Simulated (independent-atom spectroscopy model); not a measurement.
## Cs₄IrO₄: ion backscattering

Material: Cs₄IrO₄, density 5.84 g/cm³ (from a DFT-relaxed cell). Simulated ion backscattering from a thin film (Rutherford cross sections with L'Ecuyer screening, mean atomic weights, no energy loss or resonances); ideal resolution, and atoms about as light as the ion give no peak.

Conditions: 2 MeV ⁴He ions, scattering angle 170°.

```
energy (keV)  assignment  relative intensity  kinematic factor  cross section (b/sr)
         725           O                 1.9            0.3625                0.0741
        1775          Cs               100.0            0.8873                  3.93
        1841          Ir                48.8            0.9207                  7.67
```

Question: How do the shares of the listed intensity compare with the atomic fractions?

Answer: Cs: 66.4 % of the intensity, 44.4 % of the atoms; Ir: 32.4 % of the intensity, 11.1 % of the atoms; O: 1.3 % of the intensity, 44.4 % of the atoms. The Rutherford cross section grows roughly as Z².
